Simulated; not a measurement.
CoO (nearly rock salt, space group No. 166), the unnamed program at the r²SCAN level (PAW), all energies at zero smearing, with the estimated change up to a 700 eV cutoff added, with one set of potentials and settings (totals compare only within such a set). Cell of 4 atoms (2 Co, 2 O): -11399.386 eV.

```csv
element,reference phase,E (eV/atom)
Co,"Fm-3m, 1 atoms in the cell, spin-polarised",-5131.5584
O,"C2/m, 4 atoms in the cell, spin-polarised",-566.0281
```

Formation energy per atom, worked out: (-11399.386 − 2×(-5131.5584) − 2×(-566.0281))/4 = -1.053 eV/atom (-102 kJ per mol of atoms), at 0 K, without zero-point energy or fitted corrections.

Space group R-3m (nearly rock salt). The cell lies within 0.08 Å of space group Fm-3m (rock salt), so the lower symmetry may be a remainder of the relaxation or due to the spin order. Symmetry was held in the r²SCAN relaxation, as lowered by the spin order. Spin order of the final state: antiferromagnetic, chosen from 4 collinear starts compared on coarse meshes (ties went to the first, and starts can fall back to one state), not a proven ground state. Textbook magnetic order: antiferromagnetic. Other orbital occupations within this spin state were not tried. No Hubbard U is applied. The references are the lowest solids computed at this level, not always the standard phases (solids in place of the gases).

Potentials: the later of the program's two PAW sets.
